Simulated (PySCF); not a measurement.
A molecule has these computed properties:

```
Property                                                                                           Result
---------------------------------------------------------------------------------------------  ----------
dipole moment (ωB97X/def2-TZVP, PySCF; gas phase, geometry PBE0-D3(BJ)/def2-SVP)                   0.86 D
orbital gap (PBE/def2-TZVP, PySCF; gas phase, geometry PBE0-D3(BJ)/def2-SVP)                      5.02 eV
mean static polarisability (ωB97X/def2-TZVP, PySCF; gas phase, geometry PBE0-D3(BJ)/def2-SVP)  93.0 bohr³
orbital gap (ωB97X/def2-TZVP, PySCF; gas phase, geometry PBE0-D3(BJ)/def2-SVP)                   11.52 eV
dipole moment (PBE/def2-TZVP, PySCF; gas phase, geometry PBE0-D3(BJ)/def2-SVP)                     1.02 D
highest occupied level (ωB97X/def2-TZVP, PySCF; gas phase, geometry PBE0-D3(BJ)/def2-SVP)        -9.70 eV
highest occupied level (PBE/def2-TZVP, PySCF; gas phase, geometry PBE0-D3(BJ)/def2-SVP)          -6.41 eV
mean static polarisability (PBE/def2-TZVP, PySCF; gas phase, geometry PBE0-D3(BJ)/def2-SVP)    97.5 bohr³
```

Q: Which substance is it?
A. C3H8GeSi (SMILES CC1=[CH][GeH2][SiH2]1)
B. C3H2BrF (SMILES FC=C=CBr)
C. C2H6GeO3 (SMILES C[C](=O)[GeH]([OH])[OH])
D. C3H8SSe (SMILES CC(C)[Se]S)

A: A, C3H8GeSi (SMILES CC1=[CH][GeH2][SiH2]1). The others differ: C2H6GeO3 (SMILES C[C](=O)[GeH]([OH])[OH]) has orbital gap 3.10 eV (PBE/def2-TZVP, PySCF) and highest occupied level -5.52 eV (PBE/def2-TZVP, PySCF); C3H2BrF (SMILES FC=C=CBr) has dipole moment 1.53 D (ωB97X/def2-TZVP, PySCF; gas phase, geometry ωB97X-D3(BJ)/def2-SVP) and mean static polarisability 61.4 bohr³ (PBE/def2-TZVP, PySCF; gas phase, geometry ωB97X-D3(BJ)/def2-SVP); C3H8SSe (SMILES CC(C)[Se]S) has orbital gap 3.54 eV (PBE/def2-TZVP, PySCF) and highest occupied level -5.45 eV (PBE/def2-TZVP, PySCF).
